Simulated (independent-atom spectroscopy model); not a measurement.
**Ion backscattering of Nb₄V₂Si₅**

Material: Nb₄V₂Si₅, density 6.305 g/cm³ (from a DFT-relaxed cell). Simulated ion backscattering from a thin film (Rutherford cross sections with L'Ecuyer screening, mean atomic weights, no energy loss or resonances); ideal resolution, and atoms about as light as the ion give no peak.

Conditions: 3 MeV ⁷Li ions, scattering angle 170°.

```
energy (keV)  assignment  relative intensity  kinematic factor  cross section (b/sr)
        1089          Si                13.1            0.3630                 0.227
        1730           V                15.4            0.5768                 0.668
        2222          Nb               100.0            0.7406                  2.17
```

Q: How do the shares of the listed intensity compare with the atomic fractions?

A: Nb: 77.9 % of the intensity, 36.4 % of the atoms; V: 12.0 % of the intensity, 18.2 % of the atoms; Si: 10.2 % of the intensity, 45.5 % of the atoms. The Rutherford cross section grows roughly as Z².
